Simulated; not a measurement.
Cu3N:
```xyz
4
Lattice="3.8190 0.0000 0.0000 0.0000 3.8190 0.0000 0.0000 0.0000 3.8190" Properties=species:S:1:pos:R:3 pbc="T T T"
N      0.0000     0.0000     0.0000
Cu     1.9095     0.0000     0.0000
Cu     0.0000     0.0000     1.9095
Cu     0.0000     1.9095     0.0000
```

Relaxed with HSE06.

Question: Give charges and volumes of the independent atoms from Bader basins, HSE06 (plane waves, PAW).

Answer: 

```tsv
atom	Bader charge (e)	Bader volume (Å³)
N1	-1.37	9.5
Cu2	+0.46	15.4
```

Space group Pm-3m. The cell keeps a stress of up to 0.2 GPa. The cell was relaxed with HSE06 under the symmetry of its start. No spin polarisation was allowed. The volume grew by 25 % from the starting guess, most of it in a PBEsol relaxation that preceded the HSE06 one.

Potentials: the later of the program's two PAW sets.
